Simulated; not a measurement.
PdRhN2:
```xyz
4
Lattice="1.4643 0.8454 6.1028 -1.4643 0.8454 6.1028 0.0000 -1.6909 6.1028" Properties=species:S:1:pos:R:3 pbc="T T T"
Rh     0.0000     0.0000     9.1542
Pd     0.0000     0.0000     0.0000
N      0.0000     0.0000    16.3733
N      0.0000     0.0000     1.9351
```

Relaxed with PBEsol. Special points in fractions of this cell's reciprocal vectors: Γ (0.000, 0.000, 0.000); T (0.500, 0.500, 0.500); H2 (0.821, 0.179, 0.500); H0 (0.500, -0.179, 0.179); L (0.500, 0.000, 0.000); S0 (0.340, -0.340, 0.000); S2 (0.660, 0.000, 0.340); F (0.500, 0.000, 0.500).

Question: List the band energies nearest the Fermi level at these points for PBEsol in a plane-wave PAW code.

Answer: In eV from the Fermi level; about four levels below and three above (degenerate sets whole), none deeper than 8.9 eV; … stands for higher levels left out; points with the same levels are listed once.

```csv
k,below,above
Γ,-1.88 -1.88 -1.52 -0.76 -0.76,4.35 4.35 …
T,-2.55 -2.55 -2.40 -2.40 -0.14,0.49 0.49 3.76 3.76
H2,-2.13 -1.38 -1.37 -0.78,0.08 1.62 3.42
L,-1.11 -0.68 -0.32 -0.13,1.53 3.36 3.72
S0,-2.15 -1.40 -1.25 -0.87,0.16 1.60 3.47
F,-1.96 -1.11 -0.68 -0.02,1.30 3.79 4.26
```

Space group R-3m. The start of the workflow was typed in or built on a structure type; neither database checked (COD, Materials Project) lists it. Whether it is the stable phase at ambient conditions was not checked. The PBEsol relaxation kept the symmetry of its start; its stability against distortions is not shown here. The workflow began spin-polarised and lost its moments. Its formation energy is positive at this level, so the cell may be metastable or incomplete. Spin–orbit coupling is left out wherever it is not named.

Potentials: the earlier of the program's two PAW sets. The files were generated under PBE; for other functionals the program regenerates the frozen cores, and for LDA and PBEsol the local potential too.
